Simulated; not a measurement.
HfH₃ and its competing phases

All numbers below come from DFT PBE, scalar-relativistic, plane waves, PAW. Settings: cutoff 420 eV, Γ-centred meshes spaced at most about 0.3 Å⁻¹, and about 0.25 Å⁻¹ or finer for metals (2π included), Gaussian smearing. No spin polarisation.

The zero of energy is the elements' standard structures at the same level (H₂ as a molecule); no fitted shifts are applied.

These are static total energies at zero pressure. Spin–orbit coupling, which can matter for Hf, is left out. With hydrogen, zero-point motion can shift formation energies by some tens of meV/atom.

The competitors are the elements and 1 reference phase of this chemical system (from databases or known types: HfH2), relaxed at the same level; other known phases may be missing.

The candidate was reached from: random cell.

```xyz
4
Lattice="3.4551 0.0000 0.0000 -1.7275 2.9922 0.0000 0.0000 0.0000 3.8068" Properties=species:S:1:pos:R:3 pbc="T T T"
Hf    0.0000    0.0000    0.0000
H     0.0000    1.9948    0.0000
H     1.7275    0.9974    0.0000
H     0.0000    0.0000    1.9034
```

Question: Where does it stand against these competitors?

Answer: Not stable. Its formation energy is -0.173 eV/atom. The lowest competing mixture at this composition is this:

| phase | space group | source | share of atoms | ΔE_f (eV/atom) |
| --- | --- | --- | --- | --- |
| H₂ gas | - | element | 0.2500 | 0.000 |
| HfH2 | I4/mmm (No. 139) | COD | 0.7500 | -0.473 |

The mixture lies at -0.355 eV/atom, and the candidate lies 182 meV/atom above it. The candidate matches no cell in the subsets of the Crystallography Open Database and the Materials Project at hand. At finite temperature the entropy of the gas favours decomposition further. It has the anti-Li3N type.
